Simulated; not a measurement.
The relaxed structure here is a generated cell of Ti: the first start was made by a random draw of sites in a space group, and the end was not matched to a known phase here, so it may be hypothetical. Known forms of Ti include space group No. 194.

One stationary structure of Ti. Space group P4/mmm (No. 123). Level of theory: r2SCAN (plane waves to 500 eV, PAW, scalar-relativistic).

```xyz
4
Lattice="3.3924 0.0000 0.0000 0.0000 3.3924 0.0000 0.0000 0.0000 5.9886" Properties=species:S:1:pos:R:3 pbc="T T T"
Ti     0.0000     0.0000     2.9943
Ti     0.0000     0.0000     0.0000
Ti     1.6962     1.6962     1.5535
Ti     1.6962     1.6962     4.4351
```

- Volume per atom = 17.23 Å³
- Band gap = no gap (metallic)
- Density of states at the Fermi level = about 1.8 states/eV/atom (0.05 eV Fermi–Dirac broadening, 14×14×8 k-mesh)
- Shortest distances = Ti–Ti 2.80 Å
- k-mesh = 14×14×8

No spin polarisation in the result.

The run could not lose the symmetry of its start, so the end can be a saddle point.
